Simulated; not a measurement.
Values for one crystal, relaxed and computed with plane-wave PAW HSE06; other levels are named.

Volume per atom: 14.63 Å³
Band gap: 1.97 eV (indirect)
Smallest direct gap on the standard path: 2.40 eV
Valence-band maximum: on the M–X1 line, 25 % of the way from M (k = 0.500, 0.375, 0.000 in fractions of the reciprocal vectors)
Gap with spin–orbit coupling: 1.94 eV (at the special points and the edges found without it)
Pressure derivative B′: 5.1
Conduction-band minimum: at Γ

### Question
Which compound is it?
A) MgS, rock salt
B) RuS2, Pa-3 (Ru on 4a, S on 8c)
C) CaS, rock salt
D) ZnS, zinc blende

### Answer
B, RuS2, Pa-3 (Ru on 4a, S on 8c)

The cell was relaxed with HSE06 under the symmetry of its start. The run is not spin-polarised. The hybrid was solved on a coarse mesh, the path and, where they were found, the r²SCAN edge points; its band edges are the extreme levels among these. Scalar-relativistic: spin–orbit coupling is off unless named, which matters more the heavier the elements.

Potentials: the later of the program's two PAW sets.
